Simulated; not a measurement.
Question: Each is relaxed and computed with PBEsol in a plane-wave PAW code. Which is the only metal?
A) NaH, rock salt
B) LaP, rock salt
C) InGaP2, R3m (In on 3a, Ga on 3a, P on 3a, P on 3a)
D) AlP, P6_222 (Al on 3d, P on 3c)

Answer: B, LaP, rock salt. LaP: metal; AlP: gap 0.84 eV (indirect); NaH: gap 3.61 eV (indirect); InGaP2: gap 0.66 eV (direct). Typed or built starts, not in the databases checked: AlP, P6_222 (Al on 3d, P on 3c). Not the usual ambient phase: AlP, P6_222 (Al on 3d, P on 3c). Standing as an ambient phase not checked: LaP, rock salt; InGaP2, R3m (In on 3a, Ga on 3a, P on 3a, P on 3a). Perhaps ordered models of mixed-site phases: InGaP2, R3m (In on 3a, Ga on 3a, P on 3a, P on 3a). All cells were relaxed under the symmetry of their starts (and spin orders); stability against distortions was not tested throughout. Spin–orbit coupling is left out wherever it is not named.

Potentials: the later of the program's two PAW sets.
